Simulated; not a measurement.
# AcBi in the WC-type structure

Method: PBEsol, scalar-relativistic; no spin polarisation; PAW, 600 eV, Γ-centred 8×8×8 mesh, 0.05 eV Gaussian smearing; PAW files: the program's generated set soft_2.

```
Ac Bi
1.0
     4.64446    0.00000    0.00000
    -2.32223    4.02222    0.00000
     0.00000    0.00000    4.27880
Ac Bi
1 1
Direct
  0.00000 0.00000 0.00000
  0.66667 0.33333 0.50000
```

The structure was built from a prototype; whether the compound forms in it isn't claimed.

Cell and atoms are those of this level's equilibrium.

The cell has space group P-6m2 (read at 0.01 Å). In it the stress is 0.02, 0.02, 0.05, 0.00, 0.00, 0.00 GPa and the largest force component 0.000 eV/Å. Each change below starts from this cell, without further relaxation. Stress is in GPa, positive in compression, in the order xx, yy, zz, yz, xz, xy; energies are counted from the cell above and are free energies with the smearing's entropy, which match forces and stress in a metal.

Question: What happens when atom 2 (Bi) is moved by 0.02 Å along x?

Answer: The energy changes by 0.5 meV per cell, and the force on it along the shift is -0.052 eV/Å (−F/u = 2.58 eV/Å²). Stress: 0.02, 0.02, 0.07, 0.00, 0.00, -0.14.
| atom | Fx (eV/Å) | Fy | Fz |
| --- | --- | --- | --- |
| Ac1 | 0.052 | -0.001 | 0.000 |
| Bi2 | -0.052 | 0.001 | 0.000 |

Question: What stress follows from an engineering strain of 2 % in xy, atoms carried along?

Answer: 0.03, 0.04, 0.06, 0.00, 0.00, -0.41 GPa; the energy changes by 2.1 meV per cell.
```
atom  Fx (eV/Å)      Fy     Fz
 Ac1      0.072  -0.001  0.000
 Bi2     -0.072   0.001  0.000
```
The change of the stress over the strain gives a clamped-atom stiffness of about 21 GPa for this component.
In a harmonic crystal the energy would rise by V(½Cε² − σ₀ε), with σ₀ the stress of the unstrained cell, = 2.1 meV, which matches.

No spin–orbit coupling, a notable omission for heavy elements.

Time and hardware: 3 timed runs behind this (PBEsol single point; inputs of 2 atoms) took 28 to 41 s of wall time each, on 4 threads (processor not recorded). Launch command: `dft run input.yaml --threads 4 --pin off --max-ram 4096MiB --backend cpu --events-out ev --progress --plain --runs-dir out`. The program was a development build.
